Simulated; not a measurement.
Input file for the program:

Input:
```yaml
crystal:
  lattice:
    - [1.8831393719, 1.0872310233, 3.3224795364]
    - [-1.8831393719, 1.0872310233, 3.3224795364]
    - [0.0, -2.1744620466, 3.3224795364]
  atoms:
    - { symbol: As, position: [0.230090658, 0.230090658, 0.230090658] }
    - { symbol: As, position: [0.769909342, 0.769909342, 0.769909342] }
kpoints:
  mp_grid: { grid: [13, 13, 13] }
basis: { xc_grid: 2 }
hamiltonian:
  xc: lda
  pseudopotentials: { kind: paw }
scf:
  occupations: { method: gaussian, width: 0.05 }
relax:
  f_tol: 0.01
  max_steps: 60
  cell: { stress_tol: 0.008 }
output: { eigenvalues: true }
```

Output (shortened):

```
Pseudopotential: As, paw, valence charge 15
Functional definition: SPW92
Crystal: 2 atoms, lattice volume = 40.815 Å³
Basis set: ecut = 420 eV, 797 PW (Γ), exchange–correlation on 54×54×54 points (8 copies of the dense FFT grid, shifted against one another)
Bands: 19, of which v1, the nominal top of the filled ones, is band 15 counted from 1 (14 counted from 0)
Symmetry: 12 space group operations
Space group: R-3m (ITA 166), of the structure as read, at distance tolerance 3.4e-5 Å
k-points: 231 of 2197
SCF iter   1: F=—  HF=-9547.347141 eV  |F-HF|=—  |Δ(HF+E_count)|=         —  Δρ=5.03e-3  dr2=5.20e-3  ethr=1.77e-3  ⟨swp⟩=5.8  Hψ=20751  notcnv=0
preconditioner: auto → Kerker (q_TF=auto, 2.592 Å⁻¹)
SCF iter   2: F=—  HF=-9547.345040 eV  |F-HF|=—  |Δ(HF+E_count)|=   2.10e-3  Δρ=2.95e-3  dr2=2.11e-3  ethr=1.73e-5  ⟨swp⟩=1.3  Hψ=6488  notcnv=0
SCF iter   3: F=—  HF=-9547.344249 eV  |F-HF|=—  |Δ(HF+E_count)|=   7.91e-4  Δρ=4.31e-4  dr2=9.49e-5  ethr=7.02e-6  ⟨swp⟩=2.0  Hψ=5507  notcnv=0
SCF iter   4: F=—  HF=-9547.344190 eV  |F-HF|=—  |Δ(HF+E_count)|=   5.94e-5  Δρ=1.71e-4  dr2=1.02e-5  ethr=3.16e-7  ⟨swp⟩=2.8  Hψ=7994  notcnv=0
SCF iter   5: F=—  HF=-9547.344185 eV  |F-HF|=—  |Δ(HF+E_count)|=   5.03e-6  Δρ=3.69e-5  dr2=5.49e-7  ethr=3.40e-8  ⟨swp⟩=2.0  Hψ=7855  notcnv=0
SCF iter   6: F=—  HF=-9547.344184 eV  |F-HF|=—  |Δ(HF+E_count)|=   3.76e-7  Δρ=1.37e-5  dr2=1.22e-7  ethr=3.33e-10  ⟨swp⟩=5.2  Hψ=19897  notcnv=0
SCF iter   7: F=-9547.344184 eV  HF=-9547.344184 eV  |F-HF|=3.33e-9  |Δ(HF+E_count)|=   6.39e-8  Δρ=4.78e-6  dr2=1.43e-8  ethr=3.33e-10  ⟨swp⟩=4.0  Hψ=15637  notcnv=0
SCF 1 converged in 7 iterations: F = -9547.344184 eV  dr2 = 1.43e-8
relax step   1: F+E_penalty+E_count = -9547.34418417 eV  Δ(F+E_penalty+E_count) = +0.000e0 eV  max|allowed force component| = 7.199e-2 eV/Å  Δτ_max = 0.0000 Å  P = +0.020 GPa  Ω = 40.815 Å³  (7 SCF iters, dr2 threshold 1.00e-7 eV, accepted)
Crystal: 2 atoms, lattice volume = 40.597 Å³
Basis set: ecut = 420 eV, 773 PW (Γ), exchange–correlation on 54×54×54 points (8 copies of the dense FFT grid, shifted against one another)
iter 1 solved again at ethr=4.11e-7 eV; its pass at ethr=3.10e-3 eV (dr2=1.23e-4 eV) is discarded
SCF iter   1: F=—  HF=-9547.344202 eV  |F-HF|=—  |Δ(HF+E_count)|=         —  Δρ=6.10e-4  dr2=1.33e-4  ethr=4.11e-7  ⟨swp⟩=2.1  Hψ=24597  notcnv=0
preconditioner: auto → Kerker (q_TF=auto, 2.594 Å⁻¹)
SCF iter   2: F=—  HF=-9547.344180 eV  |F-HF|=—  |Δ(HF+E_count)|=   2.15e-5  Δρ=3.61e-4  dr2=5.37e-5  ethr=4.11e-7  ⟨swp⟩=1.0  Hψ=4389  notcnv=0
SCF iter   3: F=—  HF=-9547.344167 eV  |F-HF|=—  |Δ(HF+E_count)|=   1.34e-5  Δρ=5.92e-5  dr2=1.82e-6  ethr=1.79e-7  ⟨swp⟩=2.0  Hψ=5243  notcnv=0
SCF iter   4: F=—  HF=-9547.344166 eV  |F-HF|=—  |Δ(HF+E_count)|=   3.16e-7  Δρ=1.88e-5  dr2=1.71e-7  ethr=6.67e-10  ⟨swp⟩=2.8  Hψ=17128  notcnv=0
SCF iter   5: F=-9547.344166 eV  HF=-9547.344166 eV  |F-HF|=3.53e-9  |Δ(HF+E_count)|=   1.76e-7  Δρ=9.68e-6  dr2=4.31e-8  ethr=5.72e-10  ⟨swp⟩=4.3  Hψ=16731  notcnv=0
SCF 2 converged in 5 iterations: F = -9547.344166 eV  dr2 = 4.31e-8
relax step   2: F+E_penalty+E_count = -9547.34416605 eV  Δ(F+E_penalty+E_count) = +1.812e-5 eV  max|allowed force component| = 5.939e-2 eV/Å  Δτ_max = 0.0091 Å  P = +0.180 GPa  Ω = 40.597 Å³  energy of the carried Pulay correction = +4.670e-5 eV  (5 SCF …
Crystal: 2 atoms, lattice volume = 40.758 Å³
iter 1 solved again at ethr=1.08e-7 eV; its pass at ethr=3.10e-3 eV (dr2=3.23e-5 eV) is discarded
SCF iter   1: F=—  HF=-9547.344674 eV  |F-HF|=—  |Δ(HF+E_count)|=         —  Δρ=3.14e-4  dr2=3.41e-5  ethr=1.08e-7  ⟨swp⟩=2.2  Hψ=24446  notcnv=0
preconditioner: auto → Kerker (q_TF=auto, 2.592 Å⁻¹)
SCF iter   2: F=—  HF=-9547.344669 eV  |F-HF|=—  |Δ(HF+E_count)|=   5.12e-6  Δρ=1.86e-4  dr2=1.37e-5  ethr=1.08e-7  ⟨swp⟩=1.0  Hψ=4389  notcnv=0
SCF iter   3: F=—  HF=-9547.344666 eV  |F-HF|=—  |Δ(HF+E_count)|=   2.73e-6  Δρ=2.99e-5  dr2=4.53e-7  ethr=4.58e-8  ⟨swp⟩=2.0  Hψ=5247  notcnv=0
SCF iter   4: F=—  HF=-9547.344666 eV  |F-HF|=—  |Δ(HF+E_count)|=   5.77e-8  Δρ=6.91e-6  dr2=2.16e-8  ethr=1.51e-9  ⟨swp⟩=2.9  Hψ=7525  notcnv=0
SCF iter   5: F=—  HF=-9547.344666 eV  |F-HF|=—  |Δ(HF+E_count)|=   9.52e-9  Δρ=3.76e-6  dr2=7.11e-9  ethr=7.21e-11  ⟨swp⟩=2.0  Hψ=7685  notcnv=0
SCF iter   6: F=—  HF=-9547.344666 eV  |F-HF|=—  |Δ(HF+E_count)|=   2.26e-9  Δρ=1.32e-6  dr2=1.18e-9  ethr=2.37e-11  ⟨swp⟩=2.0  Hψ=7851  notcnv=0
SCF iter   7: F=—  HF=-9547.344666 eV  |F-HF|=—  |Δ(HF+E_count)|=  1.49e-10  Δρ=3.60e-7  dr2=9.70e-11  ethr=3.95e-12  ⟨swp⟩=2.3  Hψ=5327  notcnv=0
SCF iter   8: F=—  HF=-9547.344666 eV  |F-HF|=—  |Δ(HF+E_count)|=  9.09e-12  Δρ=7.01e-8  dr2=3.41e-12  ethr=3.23e-13 (applied; sched 1.00e-12)  ⟨swp⟩=1.9  Hψ=4933  notcnv=0
SCF iter   9: F=-9547.344666 eV  HF=-9547.344666 eV  |F-HF|=3.64e-12  |Δ(HF+E_count)|=  1.82e-12  Δρ=1.35e-8  dr2=7.42e-14  ethr=1.00e-12  ⟨swp⟩=4.5  Hψ=15813  notcnv=0
SCF 3 converged in 9 iterations: F = -9547.344666 eV  dr2 = 7.42e-14
relax step   3: F+E_penalty+E_count = -9547.34466570 eV  Δ(F+E_penalty+E_count) = -4.815e-4 eV  max|allowed force component| = 3.776e-4 eV/Å  Δτ_max = 0.0045 Å  P = -0.006 GPa  Ω = 40.758 Å³  energy of the carried Pulay correction = +1.222e-5 eV  (9 SCF iters, accepted)
Crystal: 2 atoms, lattice volume = 40.758 Å³
iter 1 solved again at ethr=3.01e-8 eV; its pass at ethr=3.10e-3 eV (dr2=9.02e-6 eV) is discarded
SCF iter   1: F=—  HF=-9547.344653 eV  |F-HF|=—  |Δ(HF+E_count)|=         —  Δρ=4.18e-6  dr2=5.26e-10  ethr=3.01e-8  ⟨swp⟩=2.6  Hψ=30790  notcnv=0
preconditioner: auto → Kerker (q_TF=auto, 2.592 Å⁻¹)
SCF iter   2: F=—  HF=-9547.344653 eV  |F-HF|=—  |Δ(HF+E_count)|=   6.31e-8  Δρ=2.22e-6  dr2=2.15e-10  ethr=1.75e-12  ⟨swp⟩=2.8  Hψ=8787  notcnv=0
SCF iter   3: F=—  HF=-9547.344653 eV  |F-HF|=—  |Δ(HF+E_count)|=  7.95e-10  Δρ=9.47e-7  dr2=4.61e-11  ethr=7.17e-13 (applied; sched 1.00e-12)  ⟨swp⟩=2.0  Hψ=7854  notcnv=0
SCF iter   4: F=—  HF=-9547.344653 eV  |F-HF|=—  |Δ(HF+E_count)|=  1.56e-10  Δρ=7.69e-8  dr2=1.55e-12  ethr=1.54e-13 (applied; sched 1.00e-12)  ⟨swp⟩=2.0  Hψ=7855  notcnv=0
SCF iter   5: F=-9547.344653 eV  HF=-9547.344653 eV  |F-HF|=1.82e-12  |Δ(HF+E_count)|=  7.28e-12  Δρ=1.47e-8  dr2=5.59e-14  ethr=1.00e-12  ⟨swp⟩=4.0  Hψ=15710  notcnv=0
SCF 4 converged in 5 iterations: F = -9547.344653 eV  dr2 = 5.59e-14
relax step   4: F+E_penalty+E_count = -9547.34465350 eV  Δ(F+E_penalty+E_count) = +1.221e-5 eV  max|allowed force component| = 3.751e-4 eV/Å  Δτ_max = 0.0000 Å  P = -0.007 GPa  Ω = 40.758 Å³  stress off target by 6.88e-3 GPa  SCF on the basis re-selected at …
basis re-selected at this cell: Δ(F+E_penalty+E_count) = +1.221e-5 eV, ΔP =  0.000 GPa vs the last step
the relaxation is at rest under the 12 symmetry operations that the run kept from its start: a minimum is not shown …
SCF converged after 5 iterations
Stability not checked: this state was not tested for a lower state beside it, because too few of the mixer's solves of this state at the end of the SCF gave a …
Free energy (F): -9547.344653 eV
Harris-Foulkes:  -9547.344653 eV  (|F-HF|=1.82e-12)
Internal energy: -9547.344514 eV  (E = F + TS)
E sigma→0 (E₀):  -9547.344584 eV
Entropy (-TS):   -0.000140 eV (-0.070 meV/atom)
Fermi energy:    11.325120 eV
--- Per-component energies (eV) ---
  E_band       = -454.386352
  E_kinetic    = 207.289895
  E_local      = -3224.437326  (includes V_loc(G=0)·N_el)
  E_nonlocal   = -1330.788441
  E_hartree    = 1799.031602
  E_xc         = -158.781516
  E_vxc        = -160.151456  (∫ρ·V_xc dr)
  E_paw        = -3506.207632  (= ΣΔE_a)
  E_vpaw       = 455.637741  (= ΣTr[D̂ρ^β])
  E_aug_tail   = 0.000017  (compensation charges beyond the density's cutoff)
  E_ewald      = -3337.601574
  E_core_change = 4.150460  (= ΣΔE_core)
  E_smearing   = -0.000140  (= −TS)
  E_closure    = 0.000000  (closes the sum)
  Σ components = -9547.344653   (vs F -9547.344653, Δ=0.00e0)
  [band-id]    e_kinetic+e_local+e_nonlocal+2·e_hartree+e_vxc+e_vpaw+e_augmentation_tail = -454.386364   (vs E_band -454.386352, Δ=-1.22e-5)
--- Forces (eV/Å), atoms counted from 1 ---
  atom   1  As     0.00000000     0.00000000     0.00037510
  atom   2  As     0.00000000     0.00000000    -0.00037510
  max |Σ_I F_I| component: 4.63e-18 eV/Å
--- Stress (GPa, compression-positive) ---
       -0.006584       0.000000       0.000000
        0.000000      -0.006584       0.000000
        0.000000       0.000000      -0.006877
  P = ⅓ Tr σ = -0.0067 GPa (-0.067 kbar)
--- Band table (eV; the first three rows and the last of 231) ---
  k-point 0: bands = ["-25.1464", "-25.1464", "-25.0977", "-25.0977", "-25.0706", "-25.0273", "-25.0273", "-25.0169", "-24.9801", "-24.9801", "-4.0676", "5.7275", "8.8865", "9.1726", "9.1726", "13.4471", "14.4606", "14.4606", "17.8011"]
  k-point 1: bands = ["-25.1453", "-25.1445", "-25.0970", "-25.0964", "-25.0699", "-25.0282", "-25.0277", "-25.0180", "-24.9818", "-24.9813", "-3.9859", "5.3675", "8.9107", "9.1339", "9.2608", "13.5066", "14.2668", "14.3195", "17.3570"]
  k-point 2: bands = ["-25.1422", "-25.1389", "-25.0950", "-25.0927", "-25.0679", "-25.0308", "-25.0289", "-25.0213", "-24.9867", "-24.9849", "-3.7416", "4.4868", "8.8581", "9.0351", "9.5433", "13.3922", "13.8312", "13.9016", "16.9400"]
  k-point 230: bands = ["-25.1249", "-25.1242", "-25.0888", "-25.0882", "-25.0615", "-25.0328", "-25.0322", "-25.0254", "-25.0048", "-25.0043", "-2.2427", "0.7957", "8.4456", "9.2890", "10.8454", "11.7809", "11.9361", "13.6885", "19.4965"]
--- Relaxed structure (3 steps of the walk, 2 accepted, 1 SCFs on fresh bases) ---
  F+E_penalty+E_count = -9547.34465350 eV   max|allowed force component| = 3.751e-4 eV/Å   (the final SCF, on the basis selected at the relaxed cell)
  cell:  # Å, volume = 40.7578 Å³
    - [1.8799727877549106, 1.085402795079469, 3.3290210574483283]
    - [-1.8799727877549106, 1.085402795079469, 3.3290210574483283]
    - [0.0, -2.170805590158938, 3.3290210574483283]
  atoms:
    - { symbol: As, position: [0.2305387599918588, 0.2305387599918588, 0.2305387599918588] }
    - { symbol: As, position: [0.7694612400081411, 0.7694612400081411, 0.7694612400081411] }
```

Cost: very roughly 40 core-seconds on shared cores.

Symmetry was held in the LDA relaxation. Scalar-relativistic: spin–orbit coupling is off unless named, which matters more the heavier the elements.

Potentials: the later of the program's two PAW sets.

The program is a plane-wave DFT code.
